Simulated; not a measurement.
KNbO3 (tetragonal-perovskite type, space group P4mm)

```
CELL_PARAMETERS angstrom
      3.99247     0.00000     0.00000
      0.00000     3.99247     0.00000
      0.00000     0.00000     4.22404
ATOMIC_POSITIONS crystal
  Nb 0.50000 0.50000 0.45872
  K  0.00000 0.00000 0.94107
  O  0.50000 0.50000 0.89275
  O  0.50000 0.00000 0.40673
  O  0.00000 0.50000 0.40673
```

The slice is a (0 -1 1) plane (indices of the conventional cell) through the point (0.000, 0.500, 0.407) (fractional), spanned by u = [100] and v = [011] in vectors of this cell: u (3.99 Å) and v (5.81 Å, at 90° to u). It covers one period; positions are fractions (u, v).

Level of theory: PBE (plane waves to 420 eV, PAW, scalar-relativistic). k mesh 8×8×8. Near the nuclei the fields are pseudised (PAW); where an atom keeps semicore shells as valence, they peak there. KNbO3 is run without spin polarisation. KNbO3 was relaxed with its symmetry unable to fall. This is a high-temperature form of KNbO3.

Around which element is the density of the highest valence band (whole band, smooth part) largest on this plane?

O. Mean over a disc round each atom, of radius 0.45 times the shortest bond: O 0.145, Nb 0.004, K 0.002 e/Å³.

Around which element is the density of the lowest conduction band (whole band as if filled, smooth part) largest on this plane?

Nb. Mean over a disc round each atom, of radius 0.45 times the shortest bond: Nb 0.170, O 0.030, K 0.001 e/Å³.

Predict the map of the valence electron density on the slice.


```
|@@%#*+#%@@@@%#+*#%@|
|%%#*++*#%%%%#*++*#%|
|##*+===+*##*+===+*#|
|+++=---==++==---=++|
|==--:::------:::--=|
|-:::::::----:::::::|
|::::...::::::...:::|
|---::..::::::..::--|
|++==-:...::...:-==+|
|##*+=:........:=+*#|
|%%#*+-:......:-+*#%|
|%%%#*=:.    .:=*#%%|
|%%%#*=:.    .:=*#%%|
|%%%#*=:.    .:=*#%%|
|%%%#*=:.    .:=*#%%|
|%%#*+-:.    .:-+*#%|
|##*+=:........:=+*#|
|++==-:...::...:-==+|
|---::..::::::..::--|
|:::...::----::...::|
|::...::------::...:|
|-:::::--====--:::::|
|==----=++**++=----=|
|+++===+*#%%#*+===++|
|##*+++*#%@@%#*+++*#|
|%%#*++#%@@@@%#++*#%|
|@@%#**#%@@@@%#**#%@|
|@@@#**#%@@@@%#**#@@|
```
Scale: ten equal steps from -1.71 (start of ' ') to 0.89 (end of '@'), in the order ' .:-=+*#%@'. Values: log₁₀ of the valence density in e/Å³. The map has 19 points along u (one character each, u = 0 at the left) and 28 along v (v = 0 in the bottom row). The scale is logarithmic, as a density can span decades between atoms and voids.
